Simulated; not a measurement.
PbI$_{2}$:
Space group R-3m, hexagonal axes (No. 166); a = 4.6742 Å, b = 4.6742 Å, c = 23.6432 Å, α = 90.00°, β = 90.00°, γ = 120.00°

| atom | site | symmetry | x | y | z |
|---|---|---|---|---|---|
| Pb | 3a | -3m | 0.0000 | 0.0000 | 0.0000 |
| I | 6c | 3m | 0.0000 | 0.0000 | 0.2547 |
(The calculation used a cell of 3 atoms; values per cell refer to that cell.)

Relaxed at zero pressure with PBE in a plane-wave PAW code.

Problem. The volume is raised by 3 % and shape and atoms relax at that volume. What pressure results, and how do the axes share the change?

Solution. 0.0 GPa; a 0.1 %, b 0.1 %, c 2.8 %; the energy rises by 0 meV/atom.

Problem. The gap sampled on the k-mesh is 2.45 eV before. And after?

Solution. 2.46 eV.

Problem. Give the new structure.

Solution. 
Space group R-3m, hexagonal axes (No. 166); a = 4.679 Å, b = 4.679 Å, c = 24.301 Å, α = 90.00°, β = 90.00°, γ = 120.00°

```tsv
atom	site	symmetry	x	y	z
Pb	3a	-3m	0.0000	0.0000	0.0000
I	6c	3m	0.0000	0.0000	0.2569
```

The phase is kept; no other phase was compared at this pressure.

The first step of the workflow began from a Materials Project structure, measured or hypothetical; the Crystallography Open Database files this formula in space group No. 166, but the cells were not matched. It is not the phase usual at ambient conditions (space group No. 164). The PBE relaxation kept the symmetry of its start; its stability against distortions is not shown here. The volume lies over 15 % above that of the usual cell of this phase: another minimum, or an error of the functional. A crystal of weakly bound layers computed without a dispersion correction: the cell and the soft elastic constants depend strongly on that. Spin–orbit coupling is left out wherever it is not named.

Potentials: the later of the program's two PAW sets.
